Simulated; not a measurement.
Formation energy of AcSe (PbO-type structure)

The computed numbers are results of PBE, scalar-relativistic (no spin polarisation) in a plane-wave PAW code at 600 eV, 6×6×6 k-mesh, Gaussian smearing of 0.05 eV; PAW files: the program's generated set soft_2.

The start was a prototype's sites filled with these elements, not a measured cell.

The structure is tetragonal, space group P4/nmm (No. 129). Conventional cell: a = 5.304 Å, b = 5.304 Å, c = 6.665 Å, α = 90.00°, β = 90.00°, γ = 90.00°. Ac (site symmetry 4mm) has 4 Se at 3.04 Å as nearest neighbours. Around Se (site symmetry -4m2) lie 4 Ac at 3.04 Å. (Shells end 15 % past the nearest neighbour.)

The elements were computed in their standard states with the same datasets, cutoff and functional (metals past bismuth relaxed, though not below 94.5 % of their measured volumes, the rest of the way estimated from pressure and bulk modulus). Absolute energies hang on the potentials; compare differences alone.

Energy of the relaxed cell (4 atoms, smearing extrapolated to zero): -43012.549 eV. Elements, in eV/atom: Ac -16034.583, Se -5469.080.

Task: What is the formation energy?

Result: [-43012.549 − (2 × -16034.583 + 2 × -5469.080)] / 4 = -1.31 eV/atom, or -126 kJ per mole of atoms.

The value is for 0 K, without zero-point energy. Uncorrected semilocal values for oxides, chalcogenides and halides often miss by tenths of an eV an atom. A negative value shows stability against the elements alone, not against other compounds or structures.

A formal count (Ac³⁺, Se²⁻) leaves 1 electron a formula unit beyond the anions' closed shells. It goes into the bands above the anion p states, which fits the metal found.

Scalar-relativistic only: spin–orbit splittings of the heavy atoms' levels are missing.

Wall times with 4 atoms in the input, where recorded: PBE single point, 3.2 min; PBE fixed-volume relaxation (6 runs), 3 to 4.6 min each. They ran on 2 threads of Arm Neoverse N1. Launch command: `dft run input.yaml --threads 2 --pin off --max-ram 3072MiB --backend cpu --events-out ev --progress --plain --runs-dir out`. Each time covers all that its run computed. The hosts were shared, so the times are rough. The program was a development build.
